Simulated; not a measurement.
YbSe:
```
YbSe
1.0
    0.00000     2.91207     2.91207
    2.91207     0.00000     2.91207
    2.91207     2.91207     0.00000
Yb Se
1 1
Direct
  0.50000   0.50000   0.50000
  0.00000   0.00000   0.00000
```

Relaxed with r²SCAN. Special points in fractions of this cell's reciprocal vectors: Γ (0.000, 0.000, 0.000); X (0.500, 0.000, 0.500); U (0.625, 0.250, 0.625); K (0.375, 0.375, 0.750); L (0.500, 0.500, 0.500); W (0.500, 0.250, 0.750).

List the band energies nearest the Fermi level at these points for plane-wave PAW r²SCAN.

In eV from the Fermi level; about four levels below and three above (degenerate sets whole), none deeper than 8.9 eV; points with the same levels are listed once.

| k | below | above |
|---|---|---|
| Γ | -0.31 -0.23 -0.23 -0.23 | 0.03 0.03 0.03 |
| X | -0.26 -0.26 -0.23 -0.11 -0.11 | 2.71 3.98 5.82 5.82 |
| U | -0.26 -0.26 -0.23 -0.19 | 1.20 4.11 4.84 |
| L | -0.26 -0.26 -0.22 -0.22 | 2.91 4.41 4.72 4.72 |
| W | -0.27 -0.27 -0.25 -0.23 -0.21 | 2.69 2.69 3.48 |

Space group Fm-3m (rock salt). The workflow started from an entry of the Crystallography Open Database (COD). Whether it is the stable phase at ambient conditions was not checked. The r²SCAN relaxation kept the symmetry of its start; its stability against distortions is not shown here. The workflow began spin-polarised and lost its moments. The 4f shell is in the valence. No Hubbard U is applied. Scalar-relativistic: spin–orbit coupling is off unless named, which matters more the heavier the elements.

Potentials: the later of the program's two PAW sets.
